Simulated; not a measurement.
Electric field gradients in ZrGeO₃

The calculation used DFT PBE, scalar-relativistic, plane waves, PAW. Plane waves to 420 eV; Γ-centred k mesh 10×10×10; Fermi-Dirac smearing of 0.15 eV. No spin polarisation.

Relaxed structure:
```
Zr Ge O
1.0
     3.84760    0.00000    0.00000
     0.00000    3.84760    0.00000
     0.00000    0.00000    3.84760
Zr Ge O
1 1 3
Direct
  0.50000 0.50000 0.50000
  0.00000 0.00000 0.00000
  0.00000 0.00000 0.50000
  0.50000 0.00000 0.00000
  0.00000 0.50000 0.00000
```

The cell was built by swapping an element in a database structure (itself possibly hypothetical) and relaxing; it need not be the stable form of this composition. In a metal these results depend on the k mesh and the smearing. A semilocal functional can close a gap that the real compound has. Spin–orbit coupling is left out, which matters for gradients at heavy nuclei.

Q: Give V_zz (10²¹ V/m²) and the asymmetry η at each distinct site.

A:
```
       atom V_zz                 η
Zr (atom 1)  0.000  zero by symmetry
Ge (atom 2)  0.000  zero by symmetry
 O (atom 3)   7.25              0.00
```

Symmetry holds off the tilts and polar distortions that many cubic perovskites undergo.

Time and hardware: the PBE single point behind this (5 atoms in its input) took 7.4 s on one thread (processor not recorded). The program was a development build.
